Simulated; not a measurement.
A plane-wave DFT run (scalar-relativistic PAW potentials unless the input names others): input and command.

```yaml
crystal:
  lattice:
    - [8.15798848, 0.0, 0.0]
    - [0.0, -8.15798848, 0.0]
    - [0.0, 0.0, -8.15798848]
  atoms:
    - { symbol: Si, position: [0.0, 0.5, 0.5] }
    - { symbol: Pb, position: [0.5, 0.0, 0.5] }
    - { symbol: Si, position: [0.5, 0.5, 0.0] }
    - { symbol: Si, position: [0.0, 0.0, 0.0] }
basis:
  ecutwfc: 420
kpoints:
  mp_grid: { grid: [10, 10, 10] }
hamiltonian:
  xc: pbe
scf:
  occupations: { method: gaussian, width: 0.1 }
  max_iter: 80
output:
  forces: true
  eigenvalues: true
  stress: true
```

```bash
dft run input.yaml --threads 1 --pin off --max-ram 2560MiB --backend cpu --events-out ev --progress --plain --runs-dir out
```

Abridged log:
```
Basis set: ecut = 420 eV, 10635 PW (Γ), exchange–correlation on 120×120×120 points (8 copies of the dense FFT grid, shifted against one another)
Bands: 17, of which v1, the nominal top of the filled ones, is band 13 counted from 1 (12 counted from 0)
Symmetry: 48 space group operations
k-points: 56 of 1000
SCF iter   1: F=—  HF=-13797.174577 eV  |F-HF|=—  |Δ(HF+E_count)|=         —  Δρ=9.97e-3  dr2=4.89e0  ethr=1.77e-3  ⟨swp⟩=6.2  Hψ=8840  notcnv=0
automatic band count: the SCF goes on with 21 bands, as 17 were too few: the levels above may hold too much charge
SCF iter   2: F=—  HF=-13798.041062 eV  |F-HF|=—  |Δ(HF+E_count)|=   8.66e-1  Δρ=2.58e-2  dr2=3.09e1  ethr=1.77e-3  ⟨swp⟩=3.1  Hψ=3055  notcnv=0  defer=1  recentre
SCF iter   3: F=—  HF=-13796.840676 eV  |F-HF|=—  |Δ(HF+E_count)|=    1.20e0  Δρ=6.77e-3  dr2=2.15e0  ethr=1.77e-3  ⟨swp⟩=3.0  Hψ=2690  notcnv=0
SCF iter   4: F=—  HF=-13796.713340 eV  |F-HF|=—  |Δ(HF+E_count)|=   1.27e-1  Δρ=2.60e-3  dr2=2.39e-1  ethr=1.77e-3  ⟨swp⟩=2.9  Hψ=1442  notcnv=0
SCF iter   5: F=—  HF=-13796.735636 eV  |F-HF|=—  |Δ(HF+E_count)|=   2.23e-2  Δρ=4.92e-3  dr2=1.05e0  ethr=9.21e-4  ⟨swp⟩=1.1  Hψ=1317  notcnv=0  recentre
SCF iter   6: F=—  HF=-13796.702529 eV  |F-HF|=—  |Δ(HF+E_count)|=   3.31e-2  Δρ=9.72e-4  dr2=3.44e-2  ethr=9.21e-4  ⟨swp⟩=1.0  Hψ=1176  notcnv=0
SCF iter   7: F=—  HF=-13796.704010 eV  |F-HF|=—  |Δ(HF+E_count)|=   1.48e-3  Δρ=1.09e-3  dr2=5.45e-2  ethr=1.32e-4  ⟨swp⟩=1.0  Hψ=1176  notcnv=0
SCF iter   8: F=—  HF=-13796.703022 eV  |F-HF|=—  |Δ(HF+E_count)|=   9.88e-4  Δρ=5.99e-4  dr2=1.66e-2  ethr=1.32e-4  ⟨swp⟩=1.0  Hψ=1176  notcnv=0
SCF iter   9: F=—  HF=-13796.702366 eV  |F-HF|=—  |Δ(HF+E_count)|=   6.56e-4  Δρ=8.26e-5  dr2=2.95e-4  ethr=6.40e-5  ⟨swp⟩=1.0  Hψ=1176  notcnv=0
SCF iter  10: F=—  HF=-13796.702352 eV  |F-HF|=—  |Δ(HF+E_count)|=   1.44e-5  Δρ=4.98e-5  dr2=1.10e-4  ethr=1.13e-6  ⟨swp⟩=1.0  Hψ=1176  notcnv=0
SCF iter  11: F=—  HF=-13796.702349 eV  |F-HF|=—  |Δ(HF+E_count)|=   2.58e-6  Δρ=2.36e-5  dr2=2.30e-5  ethr=4.23e-7  ⟨swp⟩=1.0  Hψ=1176  notcnv=0
SCF iter  12: F=—  HF=-13796.702343 eV  |F-HF|=—  |Δ(HF+E_count)|=   6.75e-6  Δρ=1.36e-5  dr2=7.81e-6  ethr=8.86e-8  ⟨swp⟩=1.0  Hψ=1176  notcnv=0
SCF iter  13: F=-13796.702342 eV  HF=-13796.702342 eV  |F-HF|=4.17e-8  |Δ(HF+E_count)|=   2.70e-7  Δρ=1.49e-6  dr2=5.13e-8  ethr=3.85e-10  ⟨swp⟩=4.0  Hψ=4042  notcnv=0
SCF 1 converged in 13 iterations: F = -13796.702342 eV  dr2 = 5.13e-8
SCF converged after 13 iterations
Free energy (F): -13796.702342 eV
Harris-Foulkes:  -13796.702342 eV  (|F-HF|=4.17e-8)
Internal energy: -13796.617444 eV  (E = F + TS)
E sigma→0 (E₀):  -13796.659893 eV
Entropy (-TS):   -0.084898 eV (-21.225 meV/atom)
Fermi energy:    -2.020166 eV
--- Forces (eV/Å), atoms counted from 1 ---
  atom   1  Si     0.00000000     0.00000000     0.00000000
  atom   2  Pb     0.00000000     0.00000000     0.00000000
  atom   3  Si     0.00000000     0.00000000     0.00000000
  atom   4  Si     0.00000000     0.00000000     0.00000000
--- Stress (GPa, compression-positive) ---
       -1.356937       0.000000       0.000000
        0.000000      -1.356937       0.000000
        0.000000       0.000000      -1.356937
  P = ⅓ Tr σ = -1.3569 GPa (-13.569 kbar)
```

Q: The run was meant for a cell not far from equilibrium. What is wrong with this input?

A: The fault is a lattice typed in bohr (lattice vectors times 1.890). Setting it back cures it. The run converged all the same, with an energy at zero smearing 3.5 eV/atom above the reference's, pressure -1.36 GPa, largest force 0.000 eV/Å, no gap on the mesh, so convergence alone doesn't show that an input is right. A reference run of the cell with lattice vectors 4.3170 0.0000 0.0000; 0.0000 -4.3170 0.0000; 0.0000 0.0000 -4.3170 Å and the atoms in their places converged, and the end of its own relaxation has pressure 0.06 GPa, largest force 0.000 eV/Å, no gap on the mesh.

The run took 44 s on 1 thread of Intel(R) Xeon(R) Platinum 8488C (Sapphire Rapids), on a shared host, peak memory 0.97 GiB.